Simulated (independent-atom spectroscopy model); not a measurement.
## X-ray reflectivity of In₂O₃ / Ti / SnO₂ / SiC

Calculated: specular X-ray reflectivity by Parratt recursion with Névot-Croce roughness and Henke factors; no beam divergence or background; θ is the grazing angle of incidence, not 2θ. Photon energy 17479.3 eV; layers from the top.

```csv
layer,density (g/cm³),thickness (nm),roughness of its top (nm)
In₂O₃,7.16,1.83,0.61
Ti,3.87,12.8,0.25
SnO₂,5.93,3.83,0.49
SiC,3.21,substrate,0.9
```

```tsv
θ (°)	log₁₀ R
0.07	-0.01
0.09	-0.02
0.11	-0.03
0.13	-0.17
0.15	-1.11
0.17	-1.27
0.19	-1.02
0.21	-1.25
0.23	-1.91
0.25	-2.53
0.27	-1.89
0.29	-1.75
0.31	-1.88
0.33	-2.26
0.35	-2.80
0.37	-2.72
0.39	-2.47
0.41	-2.44
0.43	-2.58
0.45	-2.81
0.47	-3.03
0.49	-3.11
0.51	-3.12
0.53	-3.15
0.55	-3.20
0.57	-3.26
0.59	-3.34
0.61	-3.47
0.63	-3.66
0.65	-3.85
0.67	-3.89
0.69	-3.83
0.71	-3.81
0.73	-3.89
0.75	-4.10
0.77	-4.40
0.79	-4.65
0.81	-4.63
0.83	-4.53
0.85	-4.52
0.87	-4.62
0.89	-4.83
0.91	-5.14
0.93	-5.50
0.95	-5.64
0.97	-5.56
0.99	-5.47
1.01	-5.46
1.03	-5.51
1.05	-5.64
```

The reflectivity stays below one half from 0.15° on. Away from its ends the grid shows 6 minima deeper than 0.02 in log₁₀ R, and log₁₀ R is -5.6 at 1.05°.
